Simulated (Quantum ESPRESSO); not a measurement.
```yaml
crystal:
  lattice:
    - [3.69899, 0.00000, 0.00000]
    - [-1.84949, 3.20342, 0.00000]
    - [0.00000, 0.00000, 8.16886]
  atoms:
    - { symbol: Y, position: [0.33333, 0.66667, 0.67752] }
    - { symbol: Y, position: [0.66667, 0.33333, 0.32248] }
    - { symbol: C, position: [0.00000, 0.00000, 0.00000] }
    - { symbol: N, position: [0.00000, 0.00000, 0.15015] }
    - { symbol: N, position: [0.00000, 0.00000, 0.84985] }
    - { symbol: O, position: [0.33333, 0.66667, 0.39666] }
    - { symbol: O, position: [0.66667, 0.33333, 0.60334] }
```
The cell comes from the Materials Project (a computed structure). It is Y2C(NO)2 in P-3m1; whether this form has been observed was not checked. Stability against distortions was not tested. Forces on the atoms reach 0.43 eV/Å at this level. The run has no spin polarisation.

A lattice sum over point charges, one formal value an element (Y +3, C +4, N -3, O -2), with no Sternheimer factor, costs far less than a self-consistent run. Taken along the main axis of each site's self-consistent tensor, it gives:

```json
[
 {"site": "Y (atoms 1, 2)", "V along that axis, point charges (a.u.)": "0.034"},
 {"site": "C (atom 3)", "V along that axis, point charges (a.u.)": "-0.959"},
 {"site": "N (atoms 4, 5)", "V along that axis, point charges (a.u.)": "0.572"},
 {"site": "O (atoms 6, 7)", "V along that axis, point charges (a.u.)": "-0.013"}
]
```

Question: How do the values of a PBE PAW density (pw.x of a modified build of Quantum ESPRESSO, JTH datasets) with the all-electron reconstruction of Petrilli and co-workers compare?

Answer: 
```
site  Vzz, PAW (a.u.)  PAW over point charges
----  ---------------  ----------------------
Y               0.591                      17
C              -0.575                     0.6
N               0.092                     0.2
O              -0.057                     4.3
```
  Cores are frozen. Against all-electron runs on small test molecules, this scheme's |Vzz| missed by +9 % on C, under 1 % on N, −2 to +6 % on O. Y had no test against all-electron runs.
